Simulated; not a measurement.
Sb₂TeO₂:
```yaml
crystal:
  lattice:
    - [3.96595, 0.00000, 0.00000]
    - [-1.98298, 3.43462, 0.00000]
    - [0.00000, 0.00000, 7.05971]
  atoms:
    - { symbol: Sb, position: [0.66667, 0.33333, 0.80070] }
    - { symbol: Sb, position: [0.33333, 0.66667, 0.19930] }
    - { symbol: Te, position: [0.00000, 0.00000, 0.50000] }
    - { symbol: O, position: [0.66667, 0.33333, 0.10756] }
    - { symbol: O, position: [0.33333, 0.66667, 0.89244] }
```

Relaxed with PBEsol. Special points in fractions of this cell's reciprocal vectors: Γ (0.000, 0.000, 0.000); M (0.500, 0.000, 0.000); K (0.333, 0.333, 0.000); A (0.000, 0.000, 0.500); L (0.500, 0.000, 0.500); H (0.333, 0.333, 0.500).

Problem. List the band energies nearest the Fermi level at these points for PBEsol in a plane-wave PAW code.

Solution. In eV from the Fermi level; about four levels below and three above (degenerate sets whole), none deeper than 8.9 eV; points with the same levels are listed once.

```json
[
 {"k": "Γ", "below": "-3.74 -0.73 -0.73 -0.08", "above": "2.03 2.10 2.10"},
 {"k": "M", "below": "-3.68 -2.91 -1.44 -0.85", "above": "1.43 2.00 2.66"},
 {"k": "K", "below": "-3.29 -3.29 -2.00 -1.36 -1.36", "above": "1.36 1.36 2.24"},
 {"k": "A", "below": "-1.90 -0.57 -0.57 -0.19", "above": "0.96 0.96 2.15"},
 {"k": "L", "below": "-2.67 -2.36 -1.40 -1.26", "above": "0.30 2.78 2.83"},
 {"k": "H", "below": "-4.25 -4.25 -2.50 -1.62 -1.62", "above": "2.02 2.14 2.14"}
]
```

Space group P-3m1. The start of the workflow was typed in or built on a structure type; neither database checked (COD, Materials Project) lists it. Its standing as an ambient phase is unchecked. Symmetry was held in the PBEsol relaxation; whether a distortion lowers the energy is not shown. The volume moved by 21 % from the start of the relaxation. The Fermi level of a semimetal is unsure by some 0.05 eV on such meshes. Spin–orbit coupling is left out wherever it is not named.

Potentials: the earlier of the program's two PAW sets. The files were generated under PBE; for other functionals the program regenerates the frozen cores, and for LDA and PBEsol the local potential too.
